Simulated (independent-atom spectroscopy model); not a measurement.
# Neutron scattering length density of CaNiGe

Material: CaNiGe, density 4.968 g/cm³ (from a DFT-relaxed cell). Computed from tabulated neutron scattering lengths and cross sections; absorption goes as the wavelength, and magnetic scattering is left out.

Wavelength 2.5 Å.

* Scattering length density: 4.05 × 10⁻⁶ Å⁻²
* Critical q: 0.0143 Å⁻¹
* Absorption coefficient: 0.173 cm⁻¹
* Incoherent coefficient: 0.0948 cm⁻¹
* N × coherent cross section (no crystal structure): 0.428 cm⁻¹
* 1/e length, absorption and incoherent: 37.4 mm
* X-ray scattering length density at Cu Kα (rₑNΣf₁, Henke): 37.5 × 10⁻⁶ Å⁻²
